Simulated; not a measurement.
MgF2:
```cif
data_F4Mg2
_chemical_formula_sum 'Mg2 F4'
_space_group_name_H-M_alt 'P42/mnm'
_space_group_IT_number 136
_space_group_name_Hall '-P 4n 2n'
_cell_length_a 4.69764
_cell_length_b 4.69764
_cell_length_c 3.09292
_cell_angle_alpha 90.000
_cell_angle_beta 90.000
_cell_angle_gamma 90.000
loop_
_atom_site_label
_atom_site_type_symbol
_atom_site_symmetry_multiplicity
_atom_site_Wyckoff_symbol
_atom_site_fract_x
_atom_site_fract_y
_atom_site_fract_z
_atom_site_occupancy
Mg1 Mg 2 a 0.00000 0.00000 0.00000 1
F1 F 4 f 0.30357 0.30357 0.00000 1
```

Relaxed at zero pressure with plane-wave PAW PBE.

### Question
The volume is lowered by 6 % and shape and atoms relax at that volume. What pressure results, and how do the axes share the change?

### Answer
6.5 GPa; a -2.2 %, b -2.2 %, c -1.7 %; the energy rises by 13 meV/atom.

### Question
The gap sampled on the k-mesh is 6.84 eV before. And after?

### Answer
7.25 eV.

### Question
Give the new structure.

### Answer

Space group P4₂/mnm (No. 136); a = b = 4.5938 Å, c = 3.0403 Å, α = β = γ = 90.00°

```csv
atom,site,symmetry,x,y,z
Mg,2a,m.mm,0.0000,0.0000,0.0000
F,4f,m.2m,0.3025,0.3025,0.0000
```

The phase is kept; no other phase was compared at this pressure.

Space group P4_2/mnm (rutile). The PBE relaxation kept the symmetry of its start.

Potentials: the later of the program's two PAW sets.
